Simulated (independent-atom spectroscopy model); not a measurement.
Calculated thin-foil intensities (RBEB ionisation, xraylib yields and rates) for an ideal detector. Only a fixed set of main lines is modelled (Kα, Kβ; from Sc Lℓ, Lη, Lα, Lβ1-4,6,15, Lγ1-3; from Gd Mα and Mβ, which are rough), and Siegbahn partners within 80 eV are merged at their weighted mean. Lines under 0.5 % are left out. Conditions: 300 keV beam, spectrum up to 20 keV.

**Question.** Which composition gives this spectrum?

```csv
energy (keV),relative intensity
1.482,2.3
1.542,0.85
1.694,56.1
1.752,24.1
1.823,3.3
1.902,1.1
2.166,29.2
2.257,10.5
2.307,100.0
2.329,2.4
2.367,0.71
2.464,6.2
2.634,1.0
2.984,27.8
3.151,10.6
3.223,2.6
3.348,2.5
3.520,0.99
13.375,37.7
14.958,5.9
15.185,0.67
16.521,5.2
16.615,9.9
18.617,2.5
```

In this model the signal per atom, relative to the largest, is 0.960 for the peak at 1.694, 1.00 for the peak at 2.166, 0.855 for the peak at 2.307, 0.950 for the peak at 2.984.

A. Rb₂Nb₂AgS₂
B. Rb₂NbAgS₄
C. Rb₂Nb₂AgS₄
D. Rb₂Nb₃Ag₃S₆

**Answer.** B. Assignments: 1.482 Rb Lℓ, 1.542 Rb Lη, 1.694 Rb Lα1,2, 1.752 Rb Lβ1, 1.823 Rb Lβ3,4, 1.902 Nb Lℓ, 2.166 Nb Lα1,2, 2.257 Nb Lβ1, 2.307 S Kα1,2, 2.329 Nb Lβ3,4, 2.367 Nb Lβ2,15, 2.464 S Kβ1,3, 2.634 Ag Lℓ, 2.984 Ag Lα1,2, 3.151 Ag Lβ1, 3.223 Ag Lβ3,4, 3.348 Ag Lβ2,15, 3.520 Ag Lγ1, 13.375 Rb Kα1,2, 14.958 Rb Kβ1,3, 15.185 Rb Kβ2, 16.521 Nb Kα2, 16.615 Nb Kα1, 18.617 Nb Kβ1,3. Intensity over signal per atom gives Rb 56.1/0.960 ≈ 58, Nb 29.2/1.00 ≈ 29, S 100.0/0.855 ≈ 120, Ag 27.8/0.950 ≈ 29, in the ratio 2 : 1 : 4 : 1.
